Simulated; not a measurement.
**HfO₂ (P4_2/mnm), generalised stacking fault**

All numbers below come from an electronic-structure code, DFT LDA, scalar-relativistic, plane waves, PAW. Settings: plane waves to 420 eV, k-mesh 5×7×3 (Γ-centred), Gaussian smearing 0.05 eV. Spin–orbit coupling is left out, which can shift energies with elements as heavy as these. No spin polarisation. Energies are free energies at this smearing, counted from the undisturbed cell; pressure is positive in compression.

The undisturbed cell (relaxed at this level; this rutile-type form isn't the usual structure):

```
Hf O
1.0
     0.00000   -4.78890    0.00000
     0.00000    0.00000   -3.18582
     9.57780    0.00000    0.00000
Hf O
4 8
Cartesian
  1.9271 0.0000 0.0000
  6.7160 0.0000 0.0000
  9.1104 -2.3944 -1.5929
  4.3215 -2.3944 -1.5929
  7.6503 -0.9344 -1.5929
  2.8614 -0.9344 -1.5929
  8.1761 -3.3288 0.0000
  3.3872 -3.3288 0.0000
  0.4670 -1.4601 0.0000
  5.2559 -1.4601 0.0000
  0.9927 -3.8545 -1.5929
  5.7816 -3.8545 -1.5929
```

The cut lies on the cell's a–b face, a (1 0 0) plane (indices in the standard cell, whose axes needn't be the Cartesian ones shown) of area 15.26 Å², between layers 0.93 Å apart. Vector c is tilted by f times 1·a − 1·b (length 5.752 Å) with the atoms' Cartesian places fixed: one unrelaxed fault a cell.

```csv
f,γ (mJ/m²)
0.0000,0
0.2000,15021
0.4000,13942
0.6000,5200
```

Predict the shear traction, the slope of γ along the slip (GPa) at each point.

```
     f shear traction, the slope of γ along the slip (GPa)
0.0000                                                  0.0
0.2000                                                281.3
0.4000                                               -229.6
0.6000                                                  4.3
```

Cost: 4 runs of about 8.5 core-minutes in all, on Arm Neoverse V1 (shared hosts).